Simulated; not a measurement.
The energy that a pulse needs to warm a small volume, and the thermal time constant, scale with heat capacity per volume.

The reference row is sapphire. A cube of 50 nm edge is warmed by 100 K from 300 K, with the heat capacity held at its 300 K value. All rows have a gap.

Computed with a plane-wave PAW program. C_V, highest phonon, zero-point energy, vibrational entropy: LDA, harmonic phonons over the whole zone; volume per atom: LDA, relaxed cell.

Started from generated or typed cells, with no claim that the phase is known: 6H-SiC. Runs started from generated or typed cells of the structure named: sapphire. Spin–orbit coupling is left out unless named.

```csv
crystal,C_V at 300 K (J/(K·mol of atoms)),V (Å³/atom),highest phonon (cm⁻¹),zero-point energy (meV/atom),vibrational entropy at 300 K (J/(K·mol of atoms))
α-quartz SiO2,14.9,12.23,1233,104,14.3
"sapphire (α-Al2O3), reference",15.8,8.32,898,93,10.3
β-Si3N4,13.3,10.26,1135,115,9.1
6H-SiC,13.4,10.14,972,111,8.4
RuSi (P2₁3),21.4,12.68,480,51,22.4
```

Model: share of the Dulong–Petit value = C_V/24.94; C per volume = C_V/(0.6022 V); energy = C per volume × edge³ × ΔT, with 1 nm³ = 10⁻²¹ cm³.

Problem. From the table, find share of 3R, heat capacity per volume and energy for RuSi.

Solution. 
- share of 3R: 100 × 21.4/24.94 = 86 %
- heat capacity per volume: 21.4/(0.6022 × 12.68) = 2.803 J/(K·cm³)
- energy: 2.803 × 50³ × 100 × 10⁻⁶ = 35 fJ

Problem. Put the candidates in order of heat capacity per volume, lowest first.

Solution. The same steps for every row:

| crystal | share of 3R (%) | C per volume (J/(K·cm³)) | energy (fJ) |
|---|---|---|---|
| α-quartz SiO2 | 60 | 2.023 | 25 |
| sapphire (α-Al2O3), reference | 63 | 3.154 | 39 |
| β-Si3N4 | 53 | 2.153 | 27 |
| 6H-SiC | 54 | 2.194 | 27 |
| RuSi (P2₁3) | 86 | 2.803 | 35 |

By heat capacity per volume (lowest first): α-quartz SiO2 (2.023 ± 0.11) ≈ β-Si3N4 (2.153 ± 0.12) ≈ 6H-SiC (2.194 ± 0.12), RuSi (2.803 ± 0.15), sapphire (3.154 ± 0.17). The ± follows from allowances picked for this note (C_V 2 %, volume per atom 4 %, 3 % for the model), carried to first order and added in quadrature; ≈ joins neighbours closer than their two ± added in quadrature. 4 of the 4 others clearly beat the reference on this figure.

Constant-volume harmonic values; C_P is higher, by little in stiff crystals and by several percent in soft ones. Where several phases of a formula are at hand, those over 0.1 eV/atom above the lowest were not drawn (by r²SCAN where it compared them, else by the largest value; a layered or molecular lowest phase counts only with a dispersion term); other phases could lie lower still. The rows are a sample and no shortlist: familiar crystals first, some related and some not, whatever their agreement with measurement; tables with many equal figures were not kept. Limits of the draw: crystals with a gap; no unfamiliar magnets, and cubic perovskites only if shown or known to be stable. As a rule kept out of such tables: 4f compounds, open-shell compounds run without a Hubbard term, cells found unstable in the tests at hand, cells close to a higher symmetry, and runs set to a pressure or over 12 % in volume from the crystal's fullest run.
